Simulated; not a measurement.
InHO2: computed property card

InHO2:
```xyz
8
Lattice="4.5207 0.0000 0.0000 0.0000 5.2823 0.0000 0.0000 0.0000 3.2879" Properties=species:S:1:pos:R:3 pbc="T T T"
In     2.2603     2.6412     1.6440
In     0.0000     0.0000     0.0000
H      2.2603     0.0000     1.6440
H      0.0000     2.6412     0.0000
O      1.2611     4.5901     1.6440
O      3.2596     0.6922     1.6440
O      3.5214     3.3334     0.0000
O      0.9992     1.9489     0.0000
```

Space group Pnnm (No. 58); conventional cell a = 4.5207 Å, b = 5.2823 Å, c = 3.2879 Å, α = β = γ = 90.00°.

Method: DFT-PBEsol with PAW potentials. The cell and atoms are relaxed at this level. Other levels are named where they apply.

Cell and energy:

Volume per atom: 9.81 Å³
Density: 6.25 g/cm³
Formation energy from the elements (no fitted shifts): -1.44 eV/atom

Electronic structure:

Band gap: 1.98 eV (direct)
Valence-band maximum: at Γ
Conduction-band minimum: at Γ
Electron effective mass: 0.22, 0.22, 0.24 mₑ (principal values)
Electron effective mass with spin–orbit coupling: 0.22, 0.22, 0.24 mₑ (principal values)
Hole effective mass: 1.2 along x (mₑ)
Hole effective mass with spin–orbit coupling: 1.2 along x (mₑ)
HSE06 gap on the PBEsol cell: 3.66 eV
Gap with spin–orbit coupling: 1.98 eV

Mechanics:

Bulk modulus (Birch–Murnaghan fit): 165 GPa
Pressure derivative B′: 4.8
Elastic constants (relaxed ions, GPa): C11 = 256, C22 = 258, C33 = 267, C12 = 131, C13 = 116, C23 = 108, C44 = 52.9, C55 = 59.2, C66 = 101
Mechanical stability: stable (all eigenvalues of C positive)
Hill bulk and shear moduli: 166 and 69.2 GPa
Young's modulus: 182 GPa
Poisson's ratio: 0.32
Debye temperature from the elastic constants: 518 K

Dielectric response:

- Electronic dielectric constant ε∞ (DFPT): 4.44 (xx), 4.38 (yy), 4.30 (zz)
- Born charges (a third of the trace): In +3.35, H +1.01, O -2.18 e

The first step of the workflow began from a Materials Project structure, measured or hypothetical; the Crystallography Open Database copy checked does not list it. COD files the formula under space group No. 31. Whether it is the stable phase at ambient conditions was not checked. Symmetry was held in the PBEsol relaxation; whether a distortion lowers the energy is not shown. The references are the lowest solids computed at this level, not always the standard phases (solids in place of the gases). Scalar-relativistic: spin–orbit coupling is off unless named, which matters more the heavier the elements.

Potentials: the later of the program's two PAW sets.
